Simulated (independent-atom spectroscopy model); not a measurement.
Model calculation of the refractive index n = 1 − δ + i β from Henke atomic scattering factors, independent atoms; the tables cover 30 eV to 30 keV.

The intended calculation: CsGdW₂O₈, density 7.52 g/cm³, photon energy 6403.8 eV.

Question: The run returned δ = 3.031e-02 and β = 3.262e-03. What was wrong with the input?

Answer: The density was typed in kg/m³, 1000 times too large, and δ and β scale with it. The sound input gives δ = 3.031e-05 and β = 3.262e-06. The typed input was:

```yaml
formula: CsGdW2O8
density: 7520   # g/cm3
photon_energy: 6403.8   # eV
```
